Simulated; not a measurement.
A run. Input:

Input:
```yaml
crystal:
  lattice:
    - [-1.5983817032, 1.5983817032, 2.0837787476]
    - [1.5983817032, -1.5983817032, 2.0837787476]
    - [1.5983817032, 1.5983817032, -2.0837787476]
  atoms:
    - { symbol: Ti, position: [0.0, 0.0, 0.0] }
    - { symbol: H, position: [0.25, 0.75, 0.5] }
    - { symbol: H, position: [0.75, 0.25, 0.5] }
kpoints:
  mp_grid: { grid: [18, 18, 18] }
  band_path:
    path:
      - [[0.0, 0.0, 0.0], [0.0, 0.0, 0.5], [0.25, 0.25, 0.25], [0.0, 0.5, 0.0], [0.0, 0.0, 0.0], [0.5, 0.5, -0.5], [0.3970949622, 0.6029050378, -0.3970949622]]  # Γ-X-P-N-Γ-M-S
      - [[-0.3970949622, 0.3970949622, 0.3970949622], [0.0, 0.0, 0.0]]  # S_0-Γ
      - [[0.0, 0.0, 0.5], [-0.2941899244, 0.2941899244, 0.5]]  # X-R
      - [[0.5, 0.5, -0.2941899244], [0.5, 0.5, -0.5]]  # G-M
    npoints: 12
hamiltonian:
  xc: r2scan
  pseudopotentials: { kind: paw }
scf:
  n_extra_bands: 8
  convergence: { dr2_threshold: 0.0000000001 }
  occupations: { method: gaussian, width: 0.05 }
checkpoint: { write: metal.run }
output:
  forces: true
  stress: true
  eigenvalues: true
  cutoff_correction: 700 eV
  dos:
    e_range: [-15.0, 12.0]
    de: 0.05
    nscf_kmesh: { grid: [27, 27, 27] }
    projected: { site_lists: { cell: [H, Ti] } }
```

Output (shortened):

```
Pseudopotential: Ti, paw, valence charge 12
Pseudopotential: H, paw, valence charge 1
Functional definition: r2SCAN
Crystal: 3 atoms, lattice volume = 21.295 Å³
Basis set: ecut = 500 eV, 535 PW (Γ), exchange–correlation on 96×96×96 points (64 copies of the dense FFT grid, shifted against one another)
Bands: 15, of which v1, the nominal top of the filled ones, is band 7 counted from 1 (6 counted from 0)
Symmetry: 16 space group operations
Space group: I4/mmm (ITA 139), of the structure as read, at distance tolerance 2.8e-5 Å
k-points: 480 of 5832
SCF iter   1: F=—  HF=-2537.881307 eV  |F-HF|=—  |Δ(HF+E_count)|=         —  Δρ=1.45e-2  dr2=3.34e-2  dr2_τ=2.20e-2  ethr=1.77e-3  ⟨swp⟩=4.8  Hψ=33969  notcnv=0  defer=2
preconditioner: auto → none
SCF iter   2: F=—  HF=-2537.909735 eV  |F-HF|=—  |Δ(HF+E_count)|=   2.84e-2  Δρ=6.15e-3  dr2=4.08e-3  dr2_τ=3.73e-4  ethr=2.39e-4  ⟨swp⟩=2.0  Hψ=15500  notcnv=0  defer=875
SCF iter   3: F=—  HF=-2537.911077 eV  |F-HF|=—  |Δ(HF+E_count)|=   1.34e-3  Δρ=2.12e-3  dr2=2.88e-4  dr2_τ=5.01e-5  ethr=2.92e-5  ⟨swp⟩=2.8  Hψ=11141  notcnv=0  defer=875
SCF iter   4: F=—  HF=-2537.911504 eV  |F-HF|=—  |Δ(HF+E_count)|=   4.27e-4  Δρ=5.91e-4  dr2=2.85e-5  dr2_τ=1.23e-6  ethr=2.06e-6  ⟨swp⟩=2.2  Hψ=8483  notcnv=0  defer=875
SCF iter   5: F=—  HF=-2537.911534 eV  |F-HF|=—  |Δ(HF+E_count)|=   2.95e-5  Δρ=4.79e-5  dr2=2.07e-7  dr2_τ=2.23e-8  ethr=2.04e-7  ⟨swp⟩=2.7  Hψ=9092  notcnv=0  defer=875
SCF iter   6: F=—  HF=-2537.911534 eV  |F-HF|=—  |Δ(HF+E_count)|=   2.31e-7  Δρ=1.14e-5  dr2=1.73e-8  dr2_τ=1.50e-9  ethr=1.48e-9  ⟨swp⟩=2.3  Hψ=8724  notcnv=0  defer=875
SCF iter   7: F=—  HF=-2537.911534 eV  |F-HF|=—  |Δ(HF+E_count)|=   1.12e-8  Δρ=1.69e-6  dr2=2.74e-10  dr2_τ=1.36e-11  ethr=1.24e-10  ⟨swp⟩=2.6  Hψ=9052  notcnv=0  defer=875
SCF iter   8: F=-2537.911534 eV  HF=-2537.911534 eV  |F-HF|=1.36e-12  |Δ(HF+E_count)|=  2.66e-10  Δρ=2.84e-7  dr2=1.20e-11  dr2_τ=2.19e-13  ethr=1.00e-12  ⟨swp⟩=8.0  Hψ=25656  notcnv=0
SCF 1 converged in 8 iterations: F = -2537.911534 eV  dr2 = 1.20e-11
NSCF: frozen V_eff on 112 k-points
NSCF: frozen V_eff on 1470 k-points
SCF converged after 8 iterations
Free energy (F): -2537.911534 eV
Harris-Foulkes:  -2537.911534 eV  (|F-HF|=1.36e-12)
Internal energy: -2537.910428 eV  (E = F + TS)
E sigma→0 (E₀):  -2537.910981 eV
Entropy (-TS):   -0.001106 eV (-0.369 meV/atom)
Estimated correction to a cutoff of 700 eV: -0.003241 eV
Fermi energy:    12.375095 eV
--- Per-component energies (eV) ---
  E_band       = -184.581061
  E_kinetic    = 303.574353
  E_local      = -869.963835  (includes V_loc(G=0)·N_el)
  E_nonlocal   = 9.974676
  E_hartree    = 352.130403
  E_xc         = -113.172133
  E_vxc        = -161.181494  (∫ρ·V_xc dr)
  E_paw        = -1057.941687  (= ΣΔE_a)
  E_vpaw       = -181.662596  (= ΣTr[D̂ρ^β])
  E_aug_tail   = -0.000773  (compensation charges beyond the density's cutoff)
  E_vtau       = 10.417850  (kinetic-family band-sum trace: ∫τ·v_τ [+ j·A + Jᵃ·Aᵃ] dr)
  E_ewald      = -1162.257974
  E_core_change = -0.253457  (= ΣΔE_core)
  E_smearing   = -0.001106  (= −TS)
  E_closure    = 0.000000  (closes the sum)
  Σ components = -2537.911534   (vs F -2537.911534, Δ=0.00e0)
  [band-id]    e_kinetic+e_local+e_nonlocal+2·e_hartree+e_vxc+e_vpaw+e_augmentation_tail+e_vtau = -184.581014   (vs E_band -184.581061, Δ=4.66e-5)
--- Forces (eV/Å), atoms counted from 1 ---
  atom   1  Ti     0.00000000     0.00000000     0.00000000
  atom   2  H      0.00000000     0.00000000     0.00000000
  atom   3  H      0.00000000     0.00000000     0.00000000
  max |Σ_I F_I| component: 1.08e-19 eV/Å
--- Stress (GPa, compression-positive) ---
        0.005023       0.000000       0.000000
        0.000000       0.005023       0.000000
        0.000000       0.000000      -0.000950
  P = ⅓ Tr σ = 0.0030 GPa (0.030 kbar)
--- Band table (eV; the first three rows and the last of 480) ---
  k-point 0: bands = ["-47.3498", "-22.3573", "-22.3573", "-22.3438", "1.0084", "11.9589", "11.9589", "12.5005", "12.6447", "13.5719", "14.2419", "27.2679", "28.6575", "28.6575", "30.5559"]
  k-point 1: bands = ["-47.3474", "-22.3710", "-22.3602", "-22.3485", "1.1111", "11.0570", "12.0203", "12.5409", "13.5179", "13.6160", "14.2217", "26.2396", "28.3709", "29.8295", "29.8979"]
  k-point 2: bands = ["-47.3405", "-22.4101", "-22.3684", "-22.3620", "1.4145", "9.9794", "12.2032", "12.6629", "13.3068", "14.2103", "14.8925", "24.9408", "27.5148", "28.6799", "31.3425"]
  k-point 479: bands = ["-47.2533", "-22.7617", "-22.5355", "-22.5355", "5.4418", "7.3754", "9.2442", "14.8039", "14.9293", "14.9293", "19.6352", "19.6352", "20.6024", "20.7857", "27.5819"]
```

Cost: around 60 core-seconds (rough) on shared cores.

The workflow started from a Materials Project entry (that database holds measured and hypothetical structures alike); the Crystallography Open Database files this formula in space group No. 139, but the cells were not matched. Whether it is the stable phase at ambient conditions was not checked. Symmetry was held in the r²SCAN relaxation; its stability against distortions is not shown here. No spin polarisation was allowed.

Potentials: the later of the program's two PAW sets.

The program is a plane-wave DFT code.
